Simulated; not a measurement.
Task: Each is relaxed and computed with an electronic-structure code at the PBEsol level (PAW). Which is the only metal?
A. Mg2C, anti-fluorite
B. BeS, rock salt
C. NaH, rock salt
D. HfC, rock salt

Result: D, HfC, rock salt. HfC: metal; BeS: gap 0.94 eV (indirect); Mg2C: gap 0.69 eV (indirect); NaH: gap 3.61 eV (indirect). Constructed cells (a structure type filled with these elements, in neither database checked): BeS, rock salt; Mg2C, anti-fluorite. Unstable at this level: BeS, rock salt. All cells were relaxed under the symmetry of their starts (and spin orders); stability against distortions was not tested throughout. Rows with no word on spin ran without spin polarisation. Scalar-relativistic: spin–orbit coupling is off unless named, which matters more the heavier the elements.

Potentials: the later of the program's two PAW sets.
